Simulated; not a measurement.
MgTe (wurtzite), relaxed with PBE (plane waves, PAW): a = b = 4.609 Å, c = 7.499 Å, α = β = 90.00°, γ = 120.00°.

| Item | Result |
|---|---|
| gap (eV) | 2.37 |
| ΔH_f (eV/atom) | -0.88 |
| B₀ by P(V) fit (GPa) | 33.9 |
| K_Hill (GPa) | 33.9 |
| G_Hill (GPa) | 12.1 |
| highest Γ mode, no LO–TO term (cm⁻¹) | 254 |
| electron conductivity mass (mₑ) | 0.17 |
| Θ_D (K) | 187 |

Question: The same phase is relaxed and computed with LDA in the same code. What are the cell and these values now?

Answer: a = 4.509 Å, b = 4.509 Å, c = 7.338 Å, α = 90.00°, β = 90.00°, γ = 120.00°.

gap (eV): 2.43
ΔH_f (eV/atom): -0.85
B₀ by P(V) fit (GPa): 38.7
K_Hill (GPa): 38.7
G_Hill (GPa): 11.7
highest Γ mode, no LO–TO term (cm⁻¹): 268
electron conductivity mass (mₑ): 0.16
Θ_D (K): 182

All cells were relaxed under the symmetry of their starts (and spin orders); stability against distortions was not tested throughout. Scalar-relativistic: spin–orbit coupling is off unless named, which matters more the heavier the elements.

Potentials: the later of the program's two PAW sets.

The program is a plane-wave DFT code.

Formation energies count from the lowest solids of the elements computed at the same level, not from gases.
